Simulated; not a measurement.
Input:

Input:
```yaml
crystal:
  lattice:
    - [11.5838622768, 0.0, 0.0]
    - [0.0, 8.2321483658, 0.0]
    - [0.0, 0.0, 7.4436573369]
  atoms:
    - { symbol: La, position: [0.6720993379, 0.001478551, 0.5544701668] }
    - { symbol: La, position: [0.3279006621, 0.998521449, 0.4455298332] }
    - { symbol: La, position: [0.8279006621, 0.998521449, 0.0544701668] }
    - { symbol: La, position: [0.1720993379, 0.001478551, 0.9455298332] }
    - { symbol: La, position: [0.1720993379, 0.498521449, 0.9455298332] }
    - { symbol: La, position: [0.8279006621, 0.501478551, 0.0544701668] }
    - { symbol: La, position: [0.3279006621, 0.501478551, 0.4455298332] }
    - { symbol: La, position: [0.6720993379, 0.498521449, 0.5544701668] }
    - { symbol: Zr, position: [0.9905629208, 0.75, 0.572811141] }
    - { symbol: Zr, position: [0.0094370792, 0.25, 0.427188859] }
    - { symbol: Zr, position: [0.5094370792, 0.25, 0.072811141] }
    - { symbol: Zr, position: [0.4905629208, 0.75, 0.927188859] }
    - { symbol: S, position: [0.7070198209, 0.75, 0.8377906503] }
    - { symbol: S, position: [0.2929801791, 0.25, 0.1622093497] }
    - { symbol: S, position: [0.7929801791, 0.25, 0.3377906503] }
    - { symbol: S, position: [0.2070198209, 0.75, 0.6622093497] }
    - { symbol: S, position: [0.924521843, 0.0338852796, 0.6747301808] }
    - { symbol: S, position: [0.075478157, 0.9661147204, 0.3252698192] }
    - { symbol: S, position: [0.575478157, 0.9661147204, 0.1747301808] }
    - { symbol: S, position: [0.424521843, 0.0338852796, 0.8252698192] }
    - { symbol: S, position: [0.424521843, 0.4661147204, 0.8252698192] }
    - { symbol: S, position: [0.575478157, 0.5338852796, 0.1747301808] }
    - { symbol: S, position: [0.075478157, 0.5338852796, 0.3252698192] }
    - { symbol: S, position: [0.924521843, 0.4661147204, 0.6747301808] }
    - { symbol: S, position: [0.8095924439, 0.75, 0.3584414129] }
    - { symbol: S, position: [0.1904075561, 0.25, 0.6415585871] }
    - { symbol: S, position: [0.6904075561, 0.25, 0.8584414129] }
    - { symbol: S, position: [0.3095924439, 0.75, 0.1415585871] }
    - { symbol: S, position: [0.9956096003, 0.75, 0.9415730807] }
    - { symbol: S, position: [0.0043903997, 0.25, 0.0584269193] }
    - { symbol: S, position: [0.5043903997, 0.25, 0.4415730807] }
    - { symbol: S, position: [0.4956096003, 0.75, 0.5584269193] }
kpoints:
  mp_grid: { grid: [3, 4, 4] }
hamiltonian:
  xc: r2scan
  pseudopotentials: { kind: paw }
scf:
  occupations: { method: gaussian, width: 0.01 }
relax:
  f_tol: 0.01
  max_steps: 60
  cell: { stress_tol: 0.008 }
output: { eigenvalues: true }
```

Output (shortened):

```
Pseudopotential: La, paw, valence charge 11
Pseudopotential: Zr, paw, valence charge 12
Pseudopotential: S, paw, valence charge 6
Functional definition: r2SCAN
Crystal: 32 atoms, lattice volume = 709.828 Å³
Basis set: ecut = 500 eV, 18047 PW (Γ), exchange–correlation on 360×256×240 points (64 copies of the dense FFT grid, shifted against one another)
Bands: 160, of which v1, the nominal top of the filled ones, is band 128 counted from 1 (127 counted from 0)
Symmetry: 8 space group operations
Space group: Pnma (ITA 62), of the structure as read, at distance tolerance 8.9e-5 Å
k-points: 18 of 48
SCF 1 converged in 8 iterations: F = -85087.386160 eV  dr2 = 8.97e-8
relax step   1: F+E_penalty+E_count = -85087.38616048 eV  Δ(F+E_penalty+E_count) = +0.000e0 eV  max|allowed force component| = 1.335e-2 eV/Å  Δτ_max = 0.0000 Å  P = -0.015 GPa  Ω = 709.828 Å³  (8 SCF iters, dr2 threshold 1.00e-7 eV, accepted)
Crystal: 32 atoms, lattice volume = 709.623 Å³
SCF 2 converged in 6 iterations: F = -85087.386322 eV  dr2 = 6.10e-9
relax step   2: F+E_penalty+E_count = -85087.38632184 eV  Δ(F+E_penalty+E_count) = -1.614e-4 eV  max|allowed force component| = 1.640e-2 eV/Å  Δτ_max = 0.0058 Å  P = +0.042 GPa  Ω = 709.623 Å³  energy of the carried Pulay correction = +4.363e-5 eV  (6 SCF …
Crystal: 32 atoms, lattice volume = 709.854 Å³
SCF 3 converged in 5 iterations: F = -85087.386632 eV  dr2 = 1.54e-8
relax step   3: F+E_penalty+E_count = -85087.38663240 eV  Δ(F+E_penalty+E_count) = -3.106e-4 eV  max|allowed force component| = 5.899e-3 eV/Å  Δτ_max = 0.0026 Å  P = +0.013 GPa  Ω = 709.854 Å³  energy of the carried Pulay correction = -5.549e-6 eV  (5 SCF …
Crystal: 32 atoms, lattice volume = 710.036 Å³
SCF 4 converged in 6 iterations: F = -85087.386690 eV  dr2 = 3.01e-10
relax step   4: F+E_penalty+E_count = -85087.38668983 eV  Δ(F+E_penalty+E_count) = -5.743e-5 eV  max|allowed force component| = 4.061e-3 eV/Å  Δτ_max = 0.0016 Å  P = -0.005 GPa  Ω = 710.036 Å³  energy of the carried Pulay correction = -4.434e-5 eV  (6 SCF …
Crystal: 32 atoms, lattice volume = 710.189 Å³
Basis set: ecut = 500 eV, 18061 PW (Γ), exchange–correlation on 360×256×240 points (64 copies of the dense FFT grid, shifted against one another)
SCF 5 converged in 7 iterations: F = -85087.386815 eV  dr2 = 1.39e-10
relax step   5: F+E_penalty+E_count = -85087.38681533 eV  Δ(F+E_penalty+E_count) = -1.255e-4 eV  max|allowed force component| = 1.258e-3 eV/Å  Δτ_max = 0.0051 Å  P = +0.003 GPa  Ω = 710.189 Å³  energy of the carried Pulay correction = -7.694e-5 eV  (7 SCF …
Crystal: 32 atoms, lattice volume = 710.189 Å³
Basis set: ecut = 500 eV, 18061 PW (Γ), exchange–correlation on 360×240×240 points (64 copies of the dense FFT grid, shifted against one another)
SCF 6 converged in 6 iterations: F = -85087.386887 eV  dr2 = 1.28e-12
relax step   6: F+E_penalty+E_count = -85087.38688737 eV  Δ(F+E_penalty+E_count) = -7.203e-5 eV  max|allowed force component| = 1.256e-3 eV/Å  Δτ_max = 0.0000 Å  P = +0.003 GPa  Ω = 710.189 Å³  stress off target by 7.43e-3 GPa  SCF on the basis re-selected at …
SCF converged after 6 iterations
Stability not checked: this state was not tested for a lower state beside it, because too few of the mixer's solves of this state at the end of the SCF gave a …
Free energy (F): -85087.386887 eV
Harris-Foulkes:  -85087.386887 eV  (|F-HF|=0.00e0)
Internal energy: -85087.386887 eV  (E = F + TS)
E sigma→0 (E₀):  -85087.386887 eV
Fermi energy:    10.216047 eV
--- Per-component energies (eV) ---
  E_band       = -763.101473
  E_kinetic    = 5004.968214
  E_local      = -7331.053415  (includes V_loc(G=0)·N_el)
  E_nonlocal   = 1629.569086
  E_hartree    = 2350.776735
  E_xc         = -3535.986204
  E_vxc        = -4038.265672  (∫ρ·V_xc dr)
  E_paw        = -67575.855121  (= ΣΔE_a)
  E_vpaw       = -929.356289  (= ΣTr[D̂ρ^β])
  E_aug_tail   = 0.000057  (compensation charges beyond the density's cutoff)
  E_vtau       = 199.483061  (kinetic-family band-sum trace: ∫τ·v_τ [+ j·A + Jᵃ·Aᵃ] dr)
  E_ewald      = -15627.500037
  E_core_change = -2.306202  (= ΣΔE_core)
  E_smearing   =  0.000000  (= −TS)
  E_closure    = 0.000000  (closes the sum)
  Σ components = -85087.386887   (vs F -85087.386887, Δ=0.00e0)
--- Forces (eV/Å), atoms counted from 1 ---
  atom   1  La    -0.00032367    -0.00072955    -0.00117325
  atom   2  La     0.00032367     0.00072955     0.00117325
  atom   3  La     0.00032367     0.00072955    -0.00117325
  atom   4  La    -0.00032367    -0.00072955     0.00117325
  atom   5  La    -0.00032367     0.00072955     0.00117325
  atom   6  La     0.00032367    -0.00072955    -0.00117325
  atom   7  La     0.00032367    -0.00072955     0.00117325
  atom   8  La    -0.00032367     0.00072955    -0.00117325
  atom   9  Zr    -0.00080809     0.00000000    -0.00048547
  atom  10  Zr     0.00080809     0.00000000     0.00048547
  atom  11  Zr     0.00080809     0.00000000    -0.00048547
  atom  12  Zr    -0.00080809     0.00000000     0.00048547
  atom  13  S      0.00068877     0.00000000    -0.00066694
  atom  14  S     -0.00068877     0.00000000     0.00066694
  atom  15  S     -0.00068877     0.00000000    -0.00066694
  atom  16  S      0.00068877     0.00000000     0.00066694
  atom  17  S      0.00036154     0.00072982     0.00048597
  atom  18  S     -0.00036154    -0.00072982    -0.00048597
  atom  19  S     -0.00036154    -0.00072982     0.00048597
  atom  20  S      0.00036154     0.00072982    -0.00048597
  atom  21  S      0.00036154    -0.00072982    -0.00048597
  atom  22  S     -0.00036154     0.00072982     0.00048597
  atom  23  S     -0.00036154     0.00072982    -0.00048597
  atom  24  S      0.00036154    -0.00072982     0.00048597
  atom  25  S     -0.00045313     0.00000000    -0.00098413
  atom  26  S      0.00045313     0.00000000     0.00098413
  atom  27  S      0.00045313     0.00000000    -0.00098413
  atom  28  S     -0.00045313     0.00000000     0.00098413
  atom  29  S      0.00010126     0.00000000     0.00125588
  atom  30  S     -0.00010126     0.00000000    -0.00125588
  atom  31  S     -0.00010126     0.00000000     0.00125588
  atom  32  S      0.00010126     0.00000000    -0.00125588
  max |Σ_I F_I| component: 8.67e-19 eV/Å
--- Stress (GPa, compression-positive) ---
       -0.001308       0.000000       0.000000
        0.000000       0.003707       0.000000
        0.000000       0.000000       0.007434
  P = ⅓ Tr σ = 0.0033 GPa (0.033 kbar)
--- Band table (eV; the first three rows and the last of 18) ---
  k-point 0: bands = ["-41.4110", "-41.4110", "-41.4096", "-41.4096", "-23.6067", "-23.5912", "-23.5807", "-23.5771", "-23.5652", "-23.5631", "-23.5535", "-23.5396", "-18.7685", "-18.7684", "-18.7642", "-18.7638", "-18.6984", "-18.6982", "-18.6733", …
  k-point 1: bands = ["-41.4110", "-41.4110", "-41.4096", "-41.4096", "-23.6029", "-23.5874", "-23.5845", "-23.5736", "-23.5690", "-23.5597", "-23.5569", "-23.5430", "-18.7685", "-18.7684", "-18.7642", "-18.7638", "-18.6984", "-18.6982", "-18.6732", …
  k-point 2: bands = ["-41.4110", "-41.4110", "-41.4096", "-41.4096", "-23.5937", "-23.5937", "-23.5782", "-23.5782", "-23.5653", "-23.5653", "-23.5514", "-23.5514", "-18.7685", "-18.7685", "-18.7640", "-18.7640", "-18.6983", "-18.6983", "-18.6732", …
  k-point 17: bands = ["-41.4103", "-41.4103", "-41.4103", "-41.4103", "-23.5796", "-23.5796", "-23.5796", "-23.5796", "-23.5648", "-23.5648", "-23.5647", "-23.5647", "-18.7663", "-18.7663", "-18.7662", "-18.7662", "-18.6800", "-18.6800", "-18.6799", …
--- Relaxed structure (5 steps of the walk, 5 accepted, 1 SCFs on fresh bases) ---
  F+E_penalty+E_count = -85087.38688737 eV   max|allowed force component| = 1.256e-3 eV/Å   (the final SCF, on the basis selected at the relaxed cell)
  cell:  # Å, volume = 710.1890 Å³
    - [11.598297903734766, 0.0, 0.0]
    - [0.0, 8.224611777653617, 0.0]
    - [0.0, 0.0, 7.444992904736671]
  atoms:
    - { symbol: La, position: [0.6723788285321785, 0.0013110721213589944, 0.5529627511908395] }
    - { symbol: La, position: [0.3276211714678214, 0.9986889278786409, 0.4470372488091606] }
    - { symbol: La, position: [0.8276211714678214, 0.9986889278786409, 0.052962751190839395] }
    - { symbol: La, position: [0.1723788285321786, 0.0013110721213589944, 0.9470372488091605] }
    - { symbol: La, position: [0.1723788285321786, 0.49868892787864083, 0.9470372488091605] }
    - { symbol: La, position: [0.8276211714678214, 0.5013110721213591, 0.052962751190839395] }
    - { symbol: La, position: [0.3276211714678214, 0.5013110721213591, 0.4470372488091606] }
    - { symbol: La, position: [0.6723788285321785, 0.49868892787864083, 0.5529627511908395] }
    - { symbol: Zr, position: [0.9906756933283065, 0.7499999999999999, 0.5729407126078648] }
    - { symbol: Zr, position: [0.009324306671693561, 0.24999999999999997, 0.42705928739213517] }
    - { symbol: Zr, position: [0.5093243066716936, 0.24999999999999997, 0.07294071260786482] }
    - { symbol: Zr, position: [0.49067569332830646, 0.7499999999999999, 0.9270592873921352] }
    - { symbol: S, position: [0.7067988925653653, 0.7499999999999999, 0.8368368215490856] }
    - { symbol: S, position: [0.29320110743463473, 0.24999999999999997, 0.16316317845091435] }
    - { symbol: S, position: [0.7932011074346348, 0.24999999999999997, 0.33683682154908556] }
    - { symbol: S, position: [0.20679889256536524, 0.7499999999999999, 0.6631631784509143] }
    - { symbol: S, position: [0.9238682992586978, 0.03389755918346681, 0.6739946631532059] }
    - { symbol: S, position: [0.07613170074130207, 0.9661024408165332, 0.32600533684679417] }
    - { symbol: S, position: [0.576131700741302, 0.9661024408165332, 0.17399466315320578] }
    - { symbol: S, position: [0.4238682992586979, 0.03389755918346681, 0.8260053368467941] }
    - { symbol: S, position: [0.4238682992586979, 0.4661024408165332, 0.8260053368467941] }
    - { symbol: S, position: [0.576131700741302, 0.5338975591834668, 0.17399466315320578] }
    - { symbol: S, position: [0.07613170074130207, 0.5338975591834668, 0.32600533684679417] }
    - { symbol: S, position: [0.9238682992586978, 0.4661024408165332, 0.6739946631532059] }
    - { symbol: S, position: [0.8100092833386596, 0.7499999999999999, 0.3577343176218625] }
    - { symbol: S, position: [0.18999071666134038, 0.24999999999999997, 0.6422656823781375] }
    - { symbol: S, position: [0.6899907166613403, 0.24999999999999997, 0.8577343176218624] }
    - { symbol: S, position: [0.3100092833386596, 0.7499999999999999, 0.14226568237813753] }
    - { symbol: S, position: [0.9954392188968552, 0.7499999999999999, 0.9416348467620305] }
    - { symbol: S, position: [0.004560781103144791, 0.24999999999999997, 0.05836515323796946] }
    - { symbol: S, position: [0.5045607811031448, 0.24999999999999997, 0.44163484676203046] }
    - { symbol: S, position: [0.49543921889685505, 0.7499999999999999, 0.5583651532379695] }
```

Cost: roughly 40 core-minutes on shared cores.

The workflow started from a Materials Project entry (that database holds measured and hypothetical structures alike); the Crystallography Open Database files this formula in space group No. 62, but the cells were not matched. Its standing as an ambient phase is unchecked. The r²SCAN relaxation kept the symmetry of its start; its stability against distortions is not shown here. No spin polarisation was allowed. Scalar-relativistic: spin–orbit coupling is off unless named, which matters more the heavier the elements.

Potentials: the later of the program's two PAW sets.

The program is a plane-wave DFT code.
